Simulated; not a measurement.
## MgAl: clamped-ion strain scan

Theory: DFT PBEsol, scalar-relativistic, plane waves, PAW. The runs took a 420 eV cutoff, a Γ-centred 16×16×12 mesh and Gaussian smearing (0.15 eV). No spin polarisation. Energies are free energies at this smearing, counted from the undisturbed cell; pressure is positive in compression.

Zero of the scan (as given, not relaxed at this level; it stands at 0.4 GPa, and it needn't be the usual structure):

```
Mg Al
1.0
     3.00013    0.00000    0.00000
     0.00000    3.00013    0.00000
     0.00000    0.00000    4.17646
Mg Al
1 1
Direct
  0.50000 0.50000 0.50000
  0.00000 0.00000 0.00000
```

The cell is strained by ε times the Voigt pattern (1, -1, 0, 0, 0, 0) (xx, yy, zz, yz, xz, xy; engineering shear) with fractional coordinates fixed. The cell is metallic on the mesh throughout.

```csv
ε,ΔE (meV/atom),"stress summed along the pattern (GPa, tension positive)",pressure (GPa)
-0.0400,11.7,-5.25,0.8
-0.0200,2.7,-2.41,0.5
0.0000,0.0,0.00,0.4
0.0100,0.7,1.15,0.4
0.0300,?,?,0.6
0.0350,8.8,4.53,0.7
```

By symmetry 0.0400 repeats -0.0400, -0.0300 repeats 0.0300, 0.0200 repeats -0.0200, -0.0100 repeats 0.0100 in energy, with the opposite slope along the path.

Q: Give the withheld values.

A: ΔE (meV/atom) at ε = 0.0300: 6.4; stress summed along the pattern (GPa, tension positive) at ε = 0.0300: 3.78.

Cost: 6 runs of about 0.58 core-minutes in all, on Intel Xeon 6975P-C (Granite Rapids) (shared hosts).